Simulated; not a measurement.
hypothetical B (space group Cmce)

```yaml
crystal:
  lattice:
    - [1.46268, -2.65317, 0.00000]
    - [1.46268, 2.65317, 0.00000]
    - [0.00000, 0.00000, 3.24895]
  atoms:
    - { symbol: B, position: [0.34382, 0.65618, 0.58998] }
    - { symbol: B, position: [0.65618, 0.34382, 0.41002] }
    - { symbol: B, position: [0.84382, 0.15618, 0.91002] }
    - { symbol: B, position: [0.15618, 0.84382, 0.08998] }
```

The slice is a (010) plane (indices of the conventional cell) through the point (0.344, 0.656, 0.590) (fractional), spanned by u = [110] and v = [001] in vectors of this cell: u (2.93 Å) and v (3.25 Å, at 90° to u). It covers one period; positions are fractions (u, v).

These are PBEsol (plane waves to 420 eV, PAW, scalar-relativistic) values and carry that method's errors. k mesh 13×13×10. Inside the PAW spheres the values are not all-electron values, and peaks at nuclei hang on which shells count as valence. B was placed on the given prototype; in this space group it isn't among the measured cells at hand, so it is a hypothetical phase, unless it forms under other conditions; the measured ambient cells at hand have space group No. 166. B was relaxed with its symmetry unable to fall.

The ELF has a maximum in the middle third of the shortest B–B line in this plane (not the shortest in the crystal). Where, and how high?

0.81, 0.9 Å from B.

What is the valence density on the shortest B–B line in this plane (1.79 Å), at its midpoint?

0.72 e/Å³.

Predict the map of the electron localisation function (ELF) on the slice.


```
|xxxxxx--**####**++++++**####**--xxxx|
|xxxx..==++**++==------==++**++==..xx|
|..::--==++++==--::::::--==++++==--::|
|==========--::....  ....::--========|
|======----::....      ....::----====|
|------::::..................::::----|
|..............::::::::::............|
|    ......::------==------::......  |
|    ..::::--==============--::::..  |
|....::--====++==------==++====--::..|
|::::--==++++==::      ::==++++==--::|
|====++******--  xxxxxx  --******++==|
|******####**--xxxxxxxxxx--**####****|
|######%%%%##--xxxxxxxxxx--##%%%%####|
|####%%@@@@%%++xxxxxxxxxx++%%@@@@%%##|
|****%%@@@@@@##==  xx  ==##@@@@@@%%**|
|::--**%%@@@@@@##++==++##@@@@@@%%**--|
|xxxx::##@@@@@@%%##**##%%@@@@@@##::xx|
|xxxxxx==%%@@%%%%######%%%%@@%%==xxxx|
|xxxxxx--##%%%%##******##%%%%##--xxxx|
```
Scale: ten equal steps from 0.17 (start of ' ') to 0.81 (end of '@'), in the order ' .:-=+*#%@'. Values: electron localisation function (ELF). The map has 18 points along u (two characters each, u = 0 at the left) and 20 along v (v = 0 in the bottom row). Points within 0.4 Å of a nucleus are blanked (x), as the pseudised field means little there.
